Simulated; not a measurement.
Input and command of a calculation (plane waves; scalar-relativistic PAW potentials unless the input names others):

```yaml
crystal:
  lattice:
    - [-2.2581954418, 2.2581954418, 6.3667609888]
    - [2.2581954418, -2.2581954418, 6.3667609888]
    - [2.2581954418, 2.2581954418, -6.3667609888]
  atoms:
    - { symbol: Rb, position: [0.3652517989, 0.3652517989, 0.0] }
    - { symbol: Sn, position: [0.0450774179, 0.0450774179, 0.0] }
    - { symbol: F, position: [0.8814593332, 0.8814593332, 0.0] }
    - { symbol: F, position: [0.508055725, 0.008055725, 0.5] }
    - { symbol: F, position: [0.008055725, 0.508055725, 0.5] }
basis:
  ecutwfc: 420
kpoints:
  mp_grid: { grid: [8, 8, 8] }
hamiltonian:
  xc: pbe
scf:
  occupations: { method: gaussian, width: 0.02 }
  lower_state_search: "off"
output:
  forces: true
  eigenvalues: true
  stress: true
```

```bash
dft run input.yaml --threads 1 --pin off --max-ram 2560MiB --backend cpu --events-out ev --progress --plain --runs-dir out
```

Abridged log:
```
Basis set: ecut = 420 eV, 2533 PW (Γ), FFT grids on a1+a3, a2+a3, a3, exchange–correlation on 64×64×96 points (8 copies of the dense FFT grid, shifted against one another)
Bands: 27, of which v1, the nominal top of the filled ones, is band 22 counted from 1 (21 counted from 0)
Symmetry: 8 space group operations
k-points: 59 of 512 (time reversal used)
SCF iter   1: F=—  HF=-11720.711492 eV  |F-HF|=—  |Δ(HF+E_count)|=         —  Δρ=1.62e-3  dr2=4.96e-3  ethr=1.77e-3  ⟨swp⟩=7.9  Hψ=8612  notcnv=0
SCF iter   2: F=—  HF=-11720.710831 eV  |F-HF|=—  |Δ(HF+E_count)|=   6.61e-4  Δρ=9.17e-4  dr2=1.16e-3  ethr=1.13e-5  ⟨swp⟩=2.3  Hψ=2857  notcnv=0  defer=59
SCF iter   3: F=—  HF=-11720.710794 eV  |F-HF|=—  |Δ(HF+E_count)|=   3.76e-5  Δρ=5.42e-4  dr2=3.82e-4  ethr=2.63e-6  ⟨swp⟩=2.0  Hψ=2391  notcnv=0
automatic band count: iteration 3 solves 26 bands in place of 27: the levels show a gap, and the empty bands left out lie too high to hold charge; the band table lists the bands solved (type scf.n_extra_bands for more)
SCF iter   4: F=—  HF=-11720.710735 eV  |F-HF|=—  |Δ(HF+E_count)|=   5.92e-5  Δρ=1.08e-4  dr2=1.93e-5  ethr=8.69e-7  ⟨swp⟩=2.0  Hψ=2228  notcnv=0
SCF iter   5: F=—  HF=-11720.710786 eV  |F-HF|=—  |Δ(HF+E_count)|=   5.13e-5  Δρ=4.68e-5  dr2=2.38e-6  ethr=4.40e-8  ⟨swp⟩=2.0  Hψ=2305  notcnv=0
SCF iter   6: F=—  HF=-11720.710786 eV  |F-HF|=—  |Δ(HF+E_count)|=   4.40e-8  Δρ=2.54e-5  dr2=6.47e-7  ethr=5.42e-9  ⟨swp⟩=2.0  Hψ=2671  notcnv=0
SCF iter   7: F=-11720.710786 eV  HF=-11720.710786 eV  |F-HF|=1.08e-8  |Δ(HF+E_count)|=   1.80e-8  Δρ=8.86e-6  dr2=9.13e-8  ethr=2.27e-10  ⟨swp⟩=4.1  Hψ=7395  notcnv=0
the search or the solves at the SCF's close seem to have found levels that the self-consistency loop had missed (the run counts 1). By its estimate they hold under 1e-12 electrons; where the run keeps them, the occupations were computed again with them
SCF 1 converged in 7 iterations: F = -11720.710786 eV  dr2 = 9.13e-8
SCF converged after 7 iterations
Free energy (F): -11720.710786 eV
Harris-Foulkes:  -11720.710786 eV  (|F-HF|=1.08e-8)
Internal energy: -11720.710786 eV  (E = F + TS)
E sigma→0 (E₀):  -11720.710786 eV
Fermi energy:    3.804808 eV
--- Forces (eV/Å), atoms counted from 1 ---
  atom   1  Rb     0.00000000     0.00000000    -0.00052542
  atom   2  Sn     0.00000000     0.00000000     0.00269664
  atom   3  F      0.00000000     0.00000000    -0.00314892
  atom   4  F      0.00000000     0.00000000     0.00055143
  atom   5  F      0.00000000     0.00000000     0.00055143
--- Stress (GPa, compression-positive) ---
        0.011808       0.000000       0.000000
        0.000000       0.011808       0.000000
        0.000000       0.000000       0.045229
  P = ⅓ Tr σ = 0.0229 GPa (0.229 kbar)
```

Apart from outputs, empty bands and the relaxation, which only the reference makes, the input differs from a reference run on usual settings in scf.lower_state_search: not typed → "off". The reference, at the same geometry, ended its own course with pressure 0.02 GPa, largest force 0.003 eV/Å, gap on the mesh 3.25 eV. This run converged in 7 SCF iterations with an energy at zero smearing within 0.01 meV/atom of the reference's, pressure 0.02 GPa, largest force 0.003 eV/Å, gap on the mesh 3.25 eV.

It took 23 s on 1 thread of Arm Neoverse V2, on a shared host, peak memory 0.43 GiB.